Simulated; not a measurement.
NbGe2N4:
```yaml
crystal:
  lattice:
    - [3.05199, 0.00000, 0.00000]
    - [-1.52600, 2.64310, 0.00000]
    - [0.00000, 0.00000, 41.00000]
  atoms:
    - { symbol: N, position: [0.33333, 0.66667, 0.41099] }
    - { symbol: Ge, position: [0.66667, 0.33333, 0.42498] }
    - { symbol: N, position: [0.66667, 0.33333, 0.47022] }
    - { symbol: Nb, position: [0.00000, 0.00000, 0.50000] }
    - { symbol: N, position: [0.66667, 0.33333, 0.52978] }
    - { symbol: Ge, position: [0.66667, 0.33333, 0.57502] }
    - { symbol: N, position: [0.33333, 0.66667, 0.58901] }
```
The run is spin-polarised, in the one order tried: ferromagnetic.
Free-standing layer in the xy plane with vacuum along z and no interaction between images.

Relaxed with r²SCAN+D4.

Q: All from r²SCAN+D4 in a plane-wave PAW code, unless another level is named. Give the Bader charges.

A: N -1.59 to -1.57, Ge +2.11, Nb +2.09 e.

Q: Next, the net moment?

A: 0.13 μB per atom.

Space group P-6m2 (MA2Z4 (prismatic core, outer Z over the empty site)-type). The layer was typed in or built on a layer type; whether it exists free-standing was not checked. The cell was relaxed with r²SCAN+D4 under the symmetry of its start; its stability against distortions is not shown here. The final state is ferromagnetic, the only order run, not a proven ground state. The cell computed holds one magnetic atom, so no antiferromagnetic order was within reach. Other orbital occupations within this spin state were not tried. No Hubbard U is applied.

Potentials: the later of the program's two PAW sets.
